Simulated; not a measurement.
P2Si:
```xyz
6
Lattice="4.8277 0.0000 0.0000 0.0000 4.8277 0.0000 0.0000 0.0000 32.0000" Properties=species:S:1:pos:R:3 pbc="T T F"
Si     0.0000     0.0000    16.0000
Si     2.4138     2.4138    16.0000
P      0.7859     3.1998    17.3530
P      4.0418     1.6279    17.3530
P      3.1998     4.0418    14.6470
P      1.6279     0.7859    14.6470
```
Free-standing layer in the xy plane with vacuum along z and no interaction between images.

Relaxed with r²SCAN+D4. 

Question: HSE06 on this cell (PAW) gives a gap of 2.66 eV. What does r²SCAN+D4 give?

Answer: 2.12 eV.

Cost on shared cores: the r²SCAN+D4 run (SCF on a 8×8×1 mesh, then bands and DOS) around 10 core-minutes (rough), the HSE06 run (SCF on 4×4×1, then a few points) roughly 10 core-minutes; the tasks are unlike.

Space group P-42_1m (buckled pentagonal (penta-graphene)-type). The layer was typed in or built on a layer type; whether it exists free-standing was not checked. The cell was relaxed with r²SCAN+D4 under the symmetry of its start; whether a distortion lowers the energy is not shown.

Potentials: the later of the program's two PAW sets.

The program is a plane-wave DFT code.
